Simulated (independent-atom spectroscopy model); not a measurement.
# Zr₆Fe₂₃: photoelectron survey

Material: Zr₆Fe₂₃, density 7.52 g/cm³ (from a DFT-relaxed cell). Simulated survey. Each area is atoms × Dirac-Hartree-Slater cross section × dipole angular factor (unpolarised light) × TPP-2M mean free path, with flat transmission and tabulated elemental binding energies, so there are no chemical shifts. The TPP-2M gap parameter is set to 0, which shortens the paths if the solid is an insulator. Listed are full shells bound by more than 14 eV, with kinetic energy above 150 eV and area above 1 % of the strongest (a doublet is listed only if both partners pass the cuts on binding and kinetic energy, and then whole if its stronger partner passes 1 %); Auger lines and the 2s levels of N, O and F are left out, and shallow levels are bands in real solids.

Conditions: photon energy 1486.7 eV, 45° between source and analyser.

```tsv
binding energy (eV)	assignment	relative intensity
27.1	Zr 4p3/2	2.6
28.5	Zr 4p1/2	1.4
50.6	Zr 4s	1.3
52.7	Fe 3p	24.8
91.3	Fe 3s	10.1
178.8	Zr 3d5/2	15.7
181.1	Zr 3d3/2	10.7
329.8	Zr 3p3/2	16.7
343.5	Zr 3p1/2	8.5
430.3	Zr 3s	6.1
706.8	Fe 2p3/2	100.0
719.9	Fe 2p1/2	51.3
844.6	Fe 2s	35.0
```
